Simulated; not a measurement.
With plane-wave PAW r²SCAN, ZnGeN2 in the orthorhombic phase (Pna2_1; Zn on 4a, Ge on 4a, N on 4a, N on 4a) relaxes to a = 5.447 Å, b = 6.425 Å, c = 5.188 Å. Zn has 4 nearest neighbours from 2.03 Å (tetrahedral); Ge has 4 nearest neighbours from 1.85 Å (tetrahedral); N on 4a has 4 nearest neighbours from 1.86 Å (tetrahedral). Its formation energy from the elements is -0.33 eV/atom, with no fitted shifts.

The Kohn–Sham gap is 2.29 eV (direct). The valence maximum lies at Γ and the conduction minimum at Γ.

Symmetry was held in the r²SCAN relaxation. The references are the lowest solids computed at this level, not always the standard phases (solids in place of the gases). Scalar-relativistic: spin–orbit coupling is off unless named, which matters more the heavier the elements.

Potentials: the earlier of the program's two PAW sets. The files were generated under PBE; for other functionals the program regenerates the frozen cores, and for LDA and PBEsol the local potential too.
